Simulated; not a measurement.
Question: Free-standing sheets of FSi, capped honeycomb (chair)-type layer and Bi, polar puckered (GeS)-type layer are relaxed with plane-wave PAW PBE. Aligned at the vacuum level, what band offsets and what type of junction result?

Answer: FSi: VBM -6.44, CBM -5.76 eV; Bi: VBM -3.69, CBM -3.62 eV. Valence offset 2.75 eV (Bi higher), conduction offset 2.14 eV (FSi lower): type III (broken gap).

Natural alignment of Kohn–Sham levels: no interface dipole, strain or quasiparticle shift.

All cells were relaxed under the symmetry of their starts (and spin orders); stability against distortions was not tested throughout. Spin–orbit coupling is left out wherever it is not named. Constructed layers (a layer type filled with these elements): FSi, capped honeycomb (chair)-type layer; Bi, polar puckered (GeS)-type layer.

Potentials: the later of the program's two PAW sets.
